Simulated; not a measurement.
Relaxed candidate structures of Te2Pt:

**A**
```xyz
6
Lattice="3.9981 0.0000 0.0000 -1.9991 3.4625 0.0000 0.0000 0.0000 12.6787" Properties=species:S:1:pos:R:3 pbc="T T T"
Te     0.0000     2.3083     4.9475
Pt     0.0000     0.0000     6.3393
Te     1.9991     1.1542     7.7312
Te     1.9991     1.1542    11.2868
Pt     0.0000     0.0000     0.0000
Te     0.0000     2.3083     1.3919
```

**B**
```xyz
6
Lattice="4.0068 0.0000 0.0000 -2.0034 3.4699 0.0000 0.0000 0.0000 10.9052" Properties=species:S:1:pos:R:3 pbc="T T T"
Te     0.0000     0.0000    10.8412
Pt     0.0000     2.3133     9.4455
Te     2.0034     1.1566     8.0625
Te     0.0000     0.0000     5.3886
Pt     2.0034     1.1566     3.9929
Te     0.0000     2.3133     2.6099
```

**C**
```xyz
3
Lattice="1.9801 1.1432 5.7242 -1.9801 1.1432 5.7242 0.0000 -2.2864 5.7242" Properties=species:S:1:pos:R:3 pbc="T T T"
Te     0.0000     0.0000    12.8883
Pt     0.0000     0.0000     8.5862
Te     0.0000     0.0000     4.2841
```

Q: Put the candidates in order of energy per atom, lowest first, for PBE-D3(BJ) (plane waves to 420 eV, PAW, scalar-relativistic).

A: B (reference), C (+0.03 eV/atom), A (+0.11 eV/atom)

The lowest structure calculated, P-3m1, hP3, is not among these; it lies 0.04 eV/atom below the lowest of them. Each run could gain symmetry but not lose that of its start, so entries can be saddle points. All of these are generated cells (placed on structure types, drawn at random, substituted or restacked) that were not matched to a known phase here. Static energies at zero pressure. No spin polarisation in the result.
